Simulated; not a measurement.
Here is the system:

hypothetical WSe₂ (rutile)

```
WSe2
1.0
    6.20644     0.00000     0.00000
    0.00000     6.20644     0.00000
    0.00000     0.00000     3.38441
W Se
2 4
Direct
  0.50000   0.50000   0.50000
  0.00000   0.00000   0.00000
  0.78635   0.78635   0.50000
  0.28635   0.71365   0.00000
  0.71365   0.28635   0.00000
  0.21365   0.21365   0.50000
```

In each cell atom 1 (W, nearest neighbour Se at 2.513 Å; its periodic images, 3.4 Å or more away, move with it) moves by s·(0.000, 0.000, 1.000) (along Cartesian z), the rest being held.

Method: PBE (plane waves to 420 eV, PAW, scalar-relativistic). k mesh 6×6×11 (Γ-centred), Fermi-Dirac smearing 0.05 eV. The energy includes the smearing's −TS. With partly filled bands, energies and forces of such displacements shift with the k mesh and the smearing. Spin-orbit coupling is left out, though W is heavy. WSe2 is run without spin polarisation. WSe2 was placed on the rutile prototype; in this space group it isn't among the measured cells at hand, so it is a hypothetical phase, unless it forms under other conditions; the measured ambient cells at hand have space group No. 194. WSe2 was relaxed with its symmetry unable to fall. The zero of ΔE is the undisplaced structure.

The scan covers s from -0.250 to 0.250 Å in 11 points.

**Question.** Is the energy the same for equal positive and negative displacements?

**Answer.** Even: the same for both signs. With its periodic images moving along, the atom's site symmetry in this cell is mmm.

**Question.** What is the force constant k = d²E/ds² of this move at s = 0?

**Answer.** 9.21 eV/Å².

(For displaced atoms, the force is minus the slope of the energy, and its curvature is a force constant, which sets phonon frequencies.)
